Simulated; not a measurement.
Polymorphs of CdSe, each relaxed with the unnamed program at the PBEsol level (PAW):

A: P6_3mc
a = b = 4.301 Å, c = 14.044 Å, α = β = 90.00°, γ = 120.00°

```json
[
 {"atom": "Cd", "site": "2a", "symmetry": "3m.", "x": "0.0000", "y": "0.0000", "z": "0.0003"},
 {"atom": "Cd", "site": "2b", "symmetry": "3m.", "x": "0.3333", "y": "0.6667", "z": "0.2502"},
 {"atom": "Se", "site": "2a", "symmetry": "3m.", "x": "0.0000", "y": "0.0000", "z": "0.3127"},
 {"atom": "Se", "site": "2b", "symmetry": "3m.", "x": "0.3333", "y": "0.6667", "z": "0.0624"}
]
```

B: rock salt (Fm-3m)
a = b = c = 5.628 Å, α = β = γ = 90.00°

```json
[
 {"atom": "Cd", "site": "4b", "symmetry": "m-3m", "x": "0.5000", "y": "0.5000", "z": "0.5000"},
 {"atom": "Se", "site": "4a", "symmetry": "m-3m", "x": "0.0000", "y": "0.0000", "z": "0.0000"}
]
```

**Question.** Order them by energy per atom at 0 K (lowest first) at the level PBEsol.

**Answer.** A (+0 meV/atom), B (+92 meV/atom)

**Question.** Give each one's gap.

**Answer.** A 0.51 eV; B no gap.

Built on a structure type that need not be the filed one of that space group: A. Not the usual ambient phase: A; B. All cells were relaxed under the symmetry of their starts (and spin orders); stability against distortions was not tested throughout. Spin–orbit coupling is left out wherever it is not named.

Energies hold the estimated change up to a 700 eV cutoff; steps of a few meV lie near the error of the meshes.

Potentials: the later of the program's two PAW sets.
